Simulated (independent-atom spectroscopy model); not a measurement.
# Ion backscattering of Y₂MgNi₂

Material: Y₂MgNi₂, density 5.263 g/cm³ (from a DFT-relaxed cell). Calculated for a thin film: kinematic factor at the mean atomic weight, Rutherford cross section in the laboratory frame with L'Ecuyer screening, area = atoms × cross section. Energy loss, isotope splitting and nuclear resonances are left out, resolution is ideal, and atoms about as light as the ion give no peak.

Conditions: 2 MeV ⁴He ions, scattering angle 165°.

```
energy (keV)  assignment  relative intensity  kinematic factor  cross section (b/sr)
        1040          Mg                 4.5            0.5202                 0.183
        1529          Ni                51.4            0.7645                  1.04
        1675           Y               100.0            0.8377                  2.02
```
